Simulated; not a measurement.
Relaxing an invented Co2BrCl3 structure

These are results of DFT PBE, scalar-relativistic, plane waves, PAW, not measurements. Cutoff 420 eV, Gaussian smearing, Γ-centred meshes. Cell and atoms relax first on a coarse mesh, the cell is then made exact in the group found at 0.06 to 0.08 Å, and last on a converged mesh; the steps can't lower the symmetry of their start. Collinear spin, starting moments Co 3.0 (×2) μB.

Recipe of this trial structure of Co2BrCl3: random cell by space group and Wyckoff sites (R-3m, No. 166). Its size is a rough estimate.

```cif
data_structure
_symmetry_space_group_name_H-M 'R-3m:H'
_symmetry_Int_Tables_number 166
_cell_length_a 6.6517
_cell_length_b 6.6517
_cell_length_c 12.2259
_cell_angle_alpha 90.000
_cell_angle_beta 90.000
_cell_angle_gamma 120.000
_cell_volume 468.46
loop_
_atom_site_label
_atom_site_type_symbol
_atom_site_symmetry_multiplicity
_atom_site_Wyckoff_symbol
_atom_site_fract_x
_atom_site_fract_y
_atom_site_fract_z
_atom_site_occupancy
Co1 Co 6 c 0.33333 0.66667 0.94997 1
Br1 Br 3 a 0.00000 0.00000 0.00000 1
Cl1 Cl 9 d 0.16667 0.33333 0.83333 1
```

**Question.** Where does the relaxation end?

**Answer.** The symmetry stays R-3m (No. 166). The volume per atom grows by 87.3 %, from 26.0 to 48.7 Å³. The shortest distance goes from 2.39 Å (Co–Cl) to 2.24 Å (Co–Cl). The ratio c/a of the conventional cell changes by a factor of 1.39. The end is written in a standard setting, so origin, axes and order of atoms can differ from the start's. Conventional cell: a = 7.343 Å, c = 18.788 Å. Around Co lie 3 Cl at 2.24 Å and 1 Br at 2.39 Å; Br has 2 Co at 2.39 Å; around Cl lie 2 Co at 2.24 Å.

```
Co Br Cl
1.0
     3.67160    2.11980    6.26261
    -3.67160    2.11980    6.26261
     0.00000   -4.23960    6.26261
Co Br Cl
2 1 3
Cartesian
  0.0000 0.0000 2.3930
  0.0000 0.0000 16.3949
  0.0000 0.0000 0.0000
  0.0000 -2.1198 3.1313
  1.8358 1.0599 3.1313
  -1.8358 1.0599 3.1313
```

**Question.** Is it a metal?

**Answer.**

| Item | Value |
| --- | --- |
| Gap on the 6×6×6 mesh of the 6-atom cell | 0 eV (a metal) |
| Net moment per atom | 1.00 μB |
| Moment by site | Co 2.4 (×2); Br 0.2; Cl 0.2 (×3) μB |

The last run used collinear spin and Gaussian smearing of 0.10 eV. In such compounds of Co a zero gap at this level may well be an artefact, since no Hubbard U is applied. Another magnetic order may lie lower. Symmetry constrained the relaxation, so the result can be a saddle point. Site moments count only spheres around the atoms; the net moment includes the space between them.

Run times: 3 of the runs behind this (inputs of 6 atoms; 1 unconverged or failed) lasted 3.3 to 11 min of wall time each, on one thread of Intel Xeon at 2.5 GHz (Skylake/Cascade Lake). Launch command: `dft run input.yaml --threads 1 --pin off --max-ram 2560MiB --backend cpu --events-out ev --progress --plain --runs-dir out`. The hosts were shared, so the times are rough. The program was a development build.
